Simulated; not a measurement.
The cell below is in an arbitrary setting: basis, origin, orientation and order of atoms are not standard.

```
CELL_PARAMETERS angstrom
      2.32001    -2.38164    -2.09211
     -2.67739     4.76116    -1.01301
     -1.43144     6.19353     2.42611
ATOMIC_POSITIONS crystal
  Os 0.21289 0.74003 0.74181
  Os 0.21289 0.99003 0.24181
```

Task: Reduce this cell to its standard setting and name the space group.

Result: Cubic, point group m-3m, Pearson symbol cF8, diamond structure; the primitive cell holds 2 atoms. Sites, in one of the equivalent choices of origin:

Space group Fd-3m, origin choice 1 (No. 227); a = b = c = 5.5555 Å, α = β = γ = 90.00°

```csv
atom,site,symmetry,x,y,z
Os,8a,-43m,0.0000,0.0000,0.0000
```

Relaxed structure: PBE, not spin-polarised, no dispersion term. These elements were put into this structure type; it need not be a real phase. By spglib and pymatgen, symprec 0.01 Å.
